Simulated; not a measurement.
A starting guess for ZnO:

```
CELL_PARAMETERS angstrom
      3.07459     0.00000     0.00000
     -1.53730     2.66268     0.00000
      0.00000     0.00000     4.28523
ATOMIC_POSITIONS crystal
  Zn 0.00000 0.00000 0.00000
  Zn 0.00000 0.00000 0.50000
  O  0.33333 0.66667 0.25000
  O  0.66667 0.33333 0.75000
```

Task: What pressure does r²SCAN (plane waves, PAW) find here?

Result: 34.7 GPa.

Task: Cell and atoms are relaxed under the start's symmetry. What changes?

Result: The volume grows by 12.1 % and the energy changes by -379 meV/atom; space group P6_3/mmc. Structure at the end of this first relaxation, on a 9×9×6 k-mesh:
```
CELL_PARAMETERS angstrom
      2.97688     0.00000     0.00000
     -1.48844     2.57806     0.00000
      0.00000     0.00000     5.12554
ATOMIC_POSITIONS crystal
  Zn 0.00000 0.00000 0.00000
  Zn 0.00000 0.00000 0.50000
  O  0.33333 0.66667 0.25000
  O  0.66667 0.33333 0.75000
```

The start of the workflow was typed in or built on a structure type; the Crystallography Open Database copy checked does not list it. It is not the phase usual at ambient conditions (space group No. 186). Symmetry was held in the r²SCAN relaxation; whether a distortion lowers the energy is not shown.

Potentials: the later of the program's two PAW sets.
